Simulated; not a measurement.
BP (zinc blende, F-43m) at seven volumes, plane-wave PAW r²SCAN, scaled uniformly. One row is withheld.

```
V (Å³/atom)  P (GPa)  gap on the k-mesh (eV)
-----------  -------  ----------------------
10.619         19.08                    1.29
10.969         11.79                    1.33
11.319          5.48                    1.37
11.669          0.02                    1.41
12.019         -4.72                    1.45
12.369             ?                       ?
12.719        -12.38                    1.53
```

**Question.** Fit the shown pressures and predict the withheld one.

**Answer.** P = (3/2)B₀(x^(7/2) − x^(5/2))[1 + (3/4)(B′ − 4)(x − 1)] with x = (V₀/V)^(2/3). Least squares on the six rows gives V₀ = 11.670 Å³/atom, B₀ = 169 GPa, B′ = 3.77. At V = 12.369, x = 0.9620 and P = -8.81 GPa. The run itself gave -8.83 GPa.

**Question.** Do the same for the gap.

**Answer.** A parabola in y = ln(V/V₀) gives E_g = 1.41 + (1.3)y + (1)y² eV; at y = 0.0582 that is 1.49 eV. The run gave 1.49 eV.

The cell was relaxed with r²SCAN under the symmetry of its start; phonons on a q-mesh show no instability. The volume moved by 17 % from the start of the relaxation.

Potentials: the later of the program's two PAW sets.
